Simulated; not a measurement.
NaTlS2, ordered on the zincblende lattice (P-4m2) with 4 atoms a cell, relaxed with r2SCAN, was run in a PAW code under altered settings. All numbers are computed, without spin polarisation but where a row says otherwise.

```
CELL_PARAMETERS angstrom
4.10449 0.00000 0.00000
0.00000 4.10449 0.00000
0.00000 0.00000 6.63894
ATOMIC_POSITIONS crystal
Na 0.00000 0.00000 0.00000
S 0.00000 0.50000 0.27087
Tl 0.50000 0.50000 0.50000
S 0.50000 0.00000 0.72913
```

The base run's other keys:
```yaml
kpoints:
  mp_grid: { grid: [4, 4, 2] }
hamiltonian:
  xc: hse06
scf:
  occupations: { method: fixed }
  n_extra_bands: 5
```

It takes 14 iterations with 2167 plane waves at 420 eV and 12 k points, and leaves a mean stress of -0.29 GPa. The gap over this mesh is 1.698 eV. It ran on 4 threads of Arm Neoverse N1 (shared host).

Outcomes, with energy and stress as changes against the base:
```csv
setting,outcome,ΔF (meV/atom),Δ mean stress (GPa),gap on the mesh (eV),iterations,wall time
"PBE hybrid, exx coeff 0.15, omega 0.3 1/Å",converged,–,+0.7,1.216,16,24 s
"PBE hybrid, exx coeff 0.5, omega 0.2078 1/Å",converged,–,-1.5,2.685,19,31 s
magnetization.initial_magnetization: 6.0,refused,–,–,–,–,1.6 s
scf.occupations: methfessel_paxton 0.5,"converged, warned",+0.2,0.0,1.701,19,25 s
```
A dash marks a value that wasn't obtained or can't be compared. Stress is positive in compression. The base took 25 s. The base's mesh is coarse for a hybrid, so its own values aren't converged.

- PBE hybrid, exx coeff 0.15, omega 0.3 1/Å. That is 15 % exact exchange, screened with ω = 0.3 1/Å, against HSE06's 25 % screened at 0.208 1/Å. The mean stress moves by +0.7 GPa and the gap on the mesh by -0.482 eV (to 1.216). Totals of different functionals aren't comparable.
- PBE hybrid, exx coeff 0.5, omega 0.2078 1/Å. That is 50 % exact exchange, screened with ω = 0.2078 1/Å, against HSE06's 25 % screened at 0.208 1/Å. The mean stress moves by -1.5 GPa and the gap on the mesh by +0.987 eV (to 2.685). Totals of different functionals aren't comparable.
- magnetization.initial_magnetization: 6.0. The input is refused before any iteration. Error: inconsistent input (scf.occupations.method, magnetization): a σ = 0 step fill (method: fixed, or a smearing width below the step floor) with no hard lock on the total moment puts the same N_el/2 bands in each spin channel, which gives a total moment of zero, but the starting moments sum to +6.0000 μB […]
- scf.occupations: methfessel_paxton 0.5. Energy, stress and gap stay within 1 meV an atom, 0.1 GPa and 0.005 eV of the base. The term −TS is +1.2 meV an atom, of a sign that arises since this scheme's broadening is partly negative. Warned: smearing energy in gap.

Within 1 meV an atom, 0.1 GPa and 0.005 eV of the base stay: scf.occupations: methfessel_paxton 0.5.

Spin-orbit coupling is left out; in compounds of Pb, Bi, Tl or Hg it can lower a gap by up to about 1 eV, split its edges or invert the bands.

The program warns that its thresholds are loose for a hybrid's stress.

The meshes of the hybrids are coarse, so their gaps aren't converged to the digits shown.
